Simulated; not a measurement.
NaCl:
```yaml
crystal:
  lattice:
    - [0.00000, 2.80096, 2.80096]
    - [2.80096, 0.00000, 2.80096]
    - [2.80096, 2.80096, 0.00000]
  atoms:
    - { symbol: Na, position: [0.00000, 0.00000, 0.00000] }
    - { symbol: Cl, position: [0.50000, 0.50000, 0.50000] }
```

Tensor components refer to the Cartesian frame of this cell.

Give the high-frequency dielectric tensor and the Born effective charge tensors of the independent atoms from DFPT, DFT-PBEsol with PAW potentials.


ε∞:
```
2.56  0.00  0.00
0.00  2.56  0.00
0.00  0.00  2.56
```
Z* of atom 1 (Na), rows: field, columns: displacement, in e:
```
1.09  0.00  0.00
0.00  1.09  0.00
0.00  0.00  1.09
```
Z* of atom 2 (Cl), rows: field, columns: displacement, in e:
```
-1.09   0.00   0.00
 0.00  -1.09   0.00
 0.00   0.00  -1.09
```


Space group Fm-3m (rock salt). The PBEsol relaxation kept the symmetry of its start; phonons on a q-mesh show no instability.

Potentials: the earlier of the program's two PAW sets. The files were generated under PBE; for other functionals the program regenerates the frozen cores, and for LDA and PBEsol the local potential too.
